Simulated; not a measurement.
MgSe:
```xyz
4
Lattice="4.2202 0.0000 0.0000 -2.1101 3.6548 0.0000 0.0000 0.0000 6.7824" Properties=species:S:1:pos:R:3 pbc="T T T"
Mg     2.1101     1.2183     3.3748
Mg     0.0000     2.4366     6.7660
Se     2.1101     1.2183     5.9510
Se     0.0000     2.4366     2.5598
```

Relaxed with PBEsol.

Q: Give the optical modes at the zone centre with their infrared activity from DFPT, the unnamed program at the PBEsol level (PAW).

A: Transverse frequencies, without the LO–TO term; a row sums one degenerate level.

| ω (cm⁻¹) | degeneracy | IR ((D/Å)²/amu) | activity | symmetry |
|---|---|---|---|---|
| 54 | 2 | 0.00 | IR-inactive | E2 |
| 160 | 1 | 0.00 | IR-inactive | B1 |
| 260 | 1 | 9.54 | IR | A1 |
| 268 | 2 | 0.00 | IR-inactive | E2 |
| 273 | 2 | 17.49 | IR | E1 |
| 288 | 1 | 0.00 | IR-inactive | B1 |

Q: How high does the top mode go among those that the LO–TO term moves?

A: 335 cm⁻¹ for q along x, 335 cm⁻¹ for q along y, 328 cm⁻¹ for q along z.

Space group P6_3mc (wurtzite). The workflow started from a Materials Project entry (that database holds measured and hypothetical structures alike); the Crystallography Open Database copy checked does not list it. COD files the formula under space group No. 225. Its standing as an ambient phase is unchecked. The cell was relaxed with PBEsol under the symmetry of its start; whether a distortion lowers the energy is not shown.

Potentials: the earlier of the program's two PAW sets. The files were generated under PBE; for other functionals the program regenerates the frozen cores, and for LDA and PBEsol the local potential too.
